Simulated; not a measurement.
One crystal and one scan (scan of one atom of the cell) at two levels, PBE (plane waves to 420 eV, PAW, scalar-relativistic) and PBEsol (plane waves to 420 eV, PAW, scalar-relativistic), each from its own relaxed cell and on its own mesh. The cell shown is that of PBE.

Starting cell, Mg$_{2}$Ge (anti-fluorite):

```
Mg2Ge
1.0
    0.00000     3.21059     3.21059
    3.21059     0.00000     3.21059
    3.21059     3.21059     0.00000
Ge Mg
1 2
Cartesian
  0.00000   0.00000   0.00000
  1.60530   1.60530   1.60530
  4.81589   4.81589   4.81589
```

Scan: atom 2 (Mg, nearest neighbour Ge at 2.780 Å; its periodic images, 4.5 Å or more away, move with it) is displaced along Cartesian [110], direction (0.707, 0.707, 0.000) in Cartesian axes, by s. The other atoms stay.

Energies are smeared free energies. Mg2Ge was relaxed with its symmetry unable to fall. As the smearing reaches across the gap at some points, energies and forces of such displacements shift with the k mesh and the smearing. Percentages come from the unrounded values.

Results of PBE:

```
Item                                                                                                                      Result
----------------------------------------------------------------  --------------------------------------------------------------
Lattice constant a (Å)                                                                                                     6.421
Force constant k = d²E/ds² at s = 0 (finite differences) (eV/Å²)                                                            3.90
Shape of the curve                                                a single well with its minimum at or next to zero displacement
```

Problem. What does PBEsol give for the same quantities?

Solution. 
```
quantity                                                          PBEsol     PBE − PBEsol
----------------------------------------------------------------  ------  ---------------
Lattice constant a (Å)                                             6.364  +0.057 (+0.9 %)
Force constant k = d²E/ds² at s = 0 (finite differences) (eV/Å²)    4.13   -0.23 (-5.7 %)
```

PBE gives the higher value for: lattice constant a. PBE gives the lower value for: force constant k = d²E/ds² at s = 0. Both give the same shape of the curve: a single well with its minimum at or next to zero displacement. Neither level is exact: the differences show how much the result hangs on the functional.

(A displaced cell: forces are minus the slopes of the energy, force constants its curvatures, and phonons follow from these.)
